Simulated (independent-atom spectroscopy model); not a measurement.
**Electron backscattering and penetration of Yb₃Ge₅**

Material: Yb₃Ge₅, density 8.14 g/cm³ (from a DFT-relaxed cell). Simulated by single-scattering Monte Carlo in a thick homogeneous target (6000 tracks per energy, so values carry statistical noise): Dirac partial-wave elastic cross sections of free atoms and continuous slowing down by the Joy-Luo formula, without straggling or secondary electrons. Tracks are followed down to 3 % of the beam energy or 100 eV, whichever is larger.

Input settings:

```yaml
task: "sem"
elements: ["Yb", "Ge"]
counts: [3, 5]
density: 8.14   # g/cm^3
beam_energy: [7, 15, 25]   # keV
tilt: 30   # deg
```

Beam tilt 30° from the normal.

```tsv
beam (keV)	backscatter coefficient	mean exit energy / beam energy	depth holding 99 % of tracks (nm)	median deposition depth (nm)	radius holding 90 % of exits (nm)
7	0.43	0.75	230	63	120
15	0.44	0.76	740	210	400
25	0.44	0.76	1700	480	930
```

Run: 1.0 s of CPU time on 1 thread of Intel(R) Xeon(R) Processor @ 2.60GHz (shared host), peak memory 0.87 GiB.
